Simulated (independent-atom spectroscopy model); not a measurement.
**X-ray reflectivity of ZrN / Si**

Model calculation of the specular X-ray reflectivity by Parratt recursion with Névot-Croce roughness and Henke factors; no beam divergence or background; θ is the grazing angle of incidence, not 2θ. Photon energy 8047.8 eV; layers from the top.

```
layer  density (g/cm³)  thickness (nm)  roughness of its top (nm)
  ZrN             6.51            52.6                       0.44
   Si             2.33       substrate                       0.99
```

| θ (°) | log₁₀ R |
| --- | --- |
| 0.07 | -0.01 |
| 0.09 | -0.01 |
| 0.11 | -0.01 |
| 0.13 | -0.02 |
| 0.15 | -0.02 |
| 0.17 | -0.02 |
| 0.19 | -0.03 |
| 0.21 | -0.03 |
| 0.23 | -0.04 |
| 0.25 | -0.04 |
| 0.27 | -0.05 |
| 0.29 | -0.06 |
| 0.31 | -0.08 |
| 0.33 | -0.12 |
| 0.35 | -0.28 |
| 0.37 | -0.53 |
| 0.39 | -0.99 |
| 0.41 | -0.86 |
| 0.43 | -1.44 |
| 0.45 | -1.14 |
| 0.47 | -1.39 |
| 0.49 | -1.77 |
| 0.51 | -1.42 |
| 0.53 | -1.69 |
| 0.55 | -2.12 |
| 0.57 | -1.72 |
| 0.59 | -1.83 |
| 0.61 | -2.38 |
| 0.63 | -2.10 |
| 0.65 | -1.96 |
| 0.67 | -2.33 |
| 0.69 | -2.58 |
| 0.71 | -2.22 |
| 0.73 | -2.28 |
| 0.75 | -2.74 |
| 0.77 | -2.66 |
| 0.79 | -2.41 |
| 0.81 | -2.58 |
| 0.83 | -3.01 |
| 0.85 | -2.78 |

The reflectivity stays below one half from 0.37° on. Away from its ends the grid shows 8 minima deeper than 0.02 in log₁₀ R, and log₁₀ R is -2.8 at 0.85°.
